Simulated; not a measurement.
Sr3BiN:
```cif
data_BiNSr3
_chemical_formula_sum 'Sr3 Bi1 N1'
_space_group_name_H-M_alt 'P 1'
_space_group_IT_number 1
_cell_length_a 5.10796
_cell_length_b 5.10796
_cell_length_c 5.10796
_cell_angle_alpha 90.000
_cell_angle_beta 90.000
_cell_angle_gamma 90.000
loop_
_space_group_symop_operation_xyz
  'x, y, z'
loop_
_atom_site_label
_atom_site_type_symbol
_atom_site_fract_x
_atom_site_fract_y
_atom_site_fract_z
_atom_site_occupancy
Sr1 Sr 0.50000 0.50000 0.00000 1
Sr2 Sr 0.00000 0.50000 0.50000 1
Sr3 Sr 0.50000 0.00000 0.50000 1
Bi1 Bi 0.00000 0.00000 0.00000 1
N1 N 0.50000 0.50000 0.50000 1
```

Relaxed with LDA.

Q: Decompose the optical modes at the zone centre into irreducible representations, and say which are infrared and Raman allowed.

A: Point group m-3m: Γ_opt = 3T1u + T2u. Infrared: T1u. Raman: none.

Q: Assign frequencies (DFPT, LDA (plane waves, PAW); without the LO–TO term).

A: T1u 69, T2u 81, T1u 161, T1u 233 cm⁻¹.

Space group Pm-3m (anti-perovskite). The workflow started from a Materials Project entry (that database holds measured and hypothetical structures alike); the Crystallography Open Database copy checked does not list it. Its standing as an ambient phase is unchecked. Symmetry was held in the LDA relaxation; of distortions, only those at the zone centre were tested. Scalar-relativistic: spin–orbit coupling is off unless named, which matters more the heavier the elements.

Potentials: the later of the program's two PAW sets.
